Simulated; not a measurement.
**Tetragonal deformation path in LiS**

All numbers below come from an electronic-structure code, DFT PBE, scalar-relativistic, plane waves, PAW. Settings: plane waves to 420 eV, k-mesh 24×24×24 (Γ-centred), Gaussian smearing 0.15 eV. No spin polarisation. Energies are free energies at this smearing, counted from the undisturbed cell; pressure is positive in compression.

Reference structure (as given, not relaxed at this level; it stands at -0.2 GPa, and it needn't be the usual structure):

```yaml
crystal:
  lattice:
    - [-1.49625, 1.49625, 3.74199]
    - [1.49625, -1.49625, 3.74199]
    - [1.49625, 1.49625, -3.74199]
  atoms:
    - { symbol: Li, position: [0.50000, 0.50000, 0.00000] }
    - { symbol: S, position: [0.75000, 0.25000, 0.50000] }
```

At fixed volume and fractional coordinates, lengths along (0.000, 0.000, 1.000) are scaled against those across it; ρ is that ratio over its starting value. The cell is metallic on the mesh throughout.

| ρ | ΔE (meV/atom) |
| --- | --- |
| 0.850 | 84.8 |
| 0.920 | 25.8 |
| 1.000 | 0.0 |
| 1.100 | 29.7 |
| 1.200 | 123.3 |

**Question.** Predict the pressure (GPa) at each point.

**Answer.**
```tsv
ρ	pressure (GPa)
0.850	2.4
0.920	1.0
1.000	-0.2
1.100	-1.0
1.200	-0.9
```

Timing: 5 of the runs behind this (PBE single point; inputs of 2 atoms) took 33 to 40 s of wall time each (median 38 s), on one thread (processor not recorded). Launch command: `dft run input.yaml --threads 1 --pin off --max-ram 1228MiB --backend cpu --events-out ev --progress --plain --runs-dir out`. The program was a development build.
